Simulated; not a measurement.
TiCdO3 (space group R-3)

```
TiCdO3
1.0
    2.59070     1.49574     4.86991
   -2.59070     1.49574     4.86991
    0.00000    -2.99149     4.86991
Ti Cd O
2 2 6
Cartesian
  0.00000   0.00000  12.42460
  0.00000   0.00000   2.18513
  0.00000   0.00000   9.30245
  0.00000   0.00000   5.30727
  0.94233   1.74572   6.21709
 -0.94233  -1.74572   8.39264
 -1.98300  -0.05678   6.21709
  1.98300   0.05678   8.39264
  1.04068  -1.68894   6.21709
 -1.04068   1.68894   8.39264
```

The atoms are displaced by Q × the pattern below (from a DFPT mode at Γ, largest move 1; Q in Å), at fixed cell. It is one choice among 2 degenerate patterns.

```json
[
 {"atom": "Ti1", "x": "-0.088", "y": "0.433", "z": "0.000"},
 {"atom": "Ti2", "x": "-0.088", "y": "0.433", "z": "0.000"},
 {"atom": "Cd3", "x": "0.071", "y": "0.009", "z": "0.000"},
 {"atom": "Cd4", "x": "0.071", "y": "0.009", "z": "0.000"},
 {"atom": "O5", "x": "-0.118", "y": "-0.490", "z": "0.086"},
 {"atom": "O6", "x": "-0.118", "y": "-0.490", "z": "0.086"},
 {"atom": "O7", "x": "-0.093", "y": "-0.402", "z": "0.797"},
 {"atom": "O8", "x": "-0.093", "y": "-0.402", "z": "0.797"},
 {"atom": "O9", "x": "-0.029", "y": "-0.468", "z": "-0.883"},
 {"atom": "O10", "x": "-0.029", "y": "-0.468", "z": "-0.883"}
]
```

The numbers are results of LDA (plane waves to 420 eV, PAW, scalar-relativistic), not measurements. k mesh 8×8×8 (Γ-centred), Fermi-Dirac smearing 0.05 eV. Energies are smeared free energies. TiCdO3 is run without spin polarisation. TiCdO3 was relaxed with its symmetry unable to fall. The zero of ΔE is the undisplaced structure.

| Q (Å) | ΔE (meV/cell) |
|---|---|
| -0.280 | 1089 |
| -0.187 | 461 |
| -0.093 | 112 |
| 0.000 | 0 |
| 0.093 | 112 |
| 0.187 | 461 |
| 0.280 | 1089 |

Which DFPT wavenumber at Γ belongs to this mode?
(A) 284 cm⁻¹
(B) 464 cm⁻¹
(C) 222 cm⁻¹
(D) 178 cm⁻¹

A, 284 cm⁻¹. The curvature of the scan gives 284 cm⁻¹

(A displaced cell: forces are minus the slopes of the energy, force constants its curvatures, and phonons follow from these.)
